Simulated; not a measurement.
CmP in the antiNiAs structure

Level of theory: DFT, PBEsol, scalar-relativistic, collinear spin; plane waves to 420 eV with PAW datasets, Γ-centred 10×10×6 mesh, 0.05 eV Gaussian smearing; PAW files: the program's generated set soft_2.

```
CELL_PARAMETERS angstrom
3.94623 0.00000 0.00000
-1.97312 3.41754 0.00000
0.00000 0.00000 6.66799
ATOMIC_POSITIONS crystal
Cm 0.33333 0.66667 0.25000
Cm 0.66667 0.33333 0.75000
P 0.00000 0.00000 0.00000
P 0.00000 0.00000 0.50000
```

This is a trial structure: such lanthanide and actinide compounds mostly take the rock-salt structure.

Magnetic state: ferromagnetic, site spin moments Cm 6.59; P -0.10 μB.

The run above is the reference. The same cell was run again with other input settings; several of them aren't fit for production, so the rows show the settings' effect and aren't properties of the material.

| keys changed | outcome | ΔE (meV/atom) | P (GPa) | gap on the mesh (eV) | cell moment (μB) | largest force component (eV/Å) | SCF iterations | rough core-seconds | new warnings |
| --- | --- | --- | --- | --- | --- | --- | --- | --- | --- |
| none (reference) | converged | 0.0 | 0.0 | metal | 13.94 | 0.000 | – | – | – |

ΔE is the energy with the smearing extrapolated to zero. It is left out where the change alters the Hamiltonian or the spin treatment. The varied runs start from atomic densities (corrected by the program's trained start where that serves), with the default search for lower states unless a row changes it, while the reference went on from a saved state, so a magnet may end in another state whatever the setting.

Q: What happens with these changes: scf.initial_density.chi_scale: 0.1; kpoints.mp_grid.grid: [10, 10, 6] → [8, 8, 5]; scf.mixing.preconditioner: "kerker_dos"?

A: outcome converged, ΔE (meV/atom) -0.6, P (GPa) 0.0, gap on the mesh (eV) metal, cell moment (μB) 13.92, largest force component (eV/Å) 0.000, SCF iterations 10, rough core-seconds 17.

Q: What happens with these changes: accuracy: "high"; hamiltonian.hubbard: {"sites": [{"species": "Cm", "l": "f", "u_eff": 3.0}], "double_counting": "fll"}?

A: outcome converged, P (GPa) 2.1, gap on the mesh (eV) metal, cell moment (μB) 13.98, largest force component (eV/Å) 0.000, SCF iterations 12, rough core-seconds 40, new warnings filled band counts differ across k points.

1 further run (cut off, refused for memory, with changed atoms or starts, or in doubt) is left out.

Of the reference: Without a U the 5f levels of Cm lie too near the Fermi level, so their share of the states there, and what hangs on it, is overstated. These numbers lack spin–orbit coupling. The run wasn't fully tested for a lower electronic state. Site moments are of spin, integrated over atomic spheres. No antiparallel order was tried.
